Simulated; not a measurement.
Consider the following.

PrHSe:
```xyz
6
Lattice="4.0180 0.0000 0.0000 -2.0090 3.4797 0.0000 0.0000 0.0000 7.9819" Properties=species:S:1:pos:R:3 pbc="T T T"
Pr     0.0000     2.3198     1.9955
Pr     2.0090     1.1599     5.9865
H      0.0000     2.3198     5.9865
H      2.0090     1.1599     1.9955
Se     0.0000     0.0000     0.0000
Se     0.0000     0.0000     3.9910
```
The run started spin-polarised and ended ferromagnetic.

This is the r²SCAN-relaxed structure.

Q: All from plane-wave PAW r²SCAN, unless another level is named. Estimate the band gap.

A: 0.63 eV (smallest direct gap 0.64 eV).

Q: Next, the conduction-band minimum?

A: at M (3 equivalent valleys).

Q: Give the valence-band maximum.

A: at Γ.

Space group P6_3/mmc. The first step of the workflow began from a Materials Project structure, measured or hypothetical; the Crystallography Open Database copy checked does not list it. Whether it is the stable phase at ambient conditions was not checked. The r²SCAN relaxation kept the symmetry of its start; its stability against distortions is not shown here. Magnetic state: ferromagnetic, chosen from 5 collinear starts compared on coarse meshes (ties went to the first, and starts can fall back to one state), not a proven ground state. The 4f shell is in the valence, and the state reached may lie above the lowest one. Other orbital occupations within this spin state were not tried. No Hubbard U is applied. Point labels and valley counts follow the hexagonal cell and symmetry of the run. Scalar-relativistic: spin–orbit coupling is off unless named, which matters more the heavier the elements.

Potentials: the later of the program's two PAW sets.
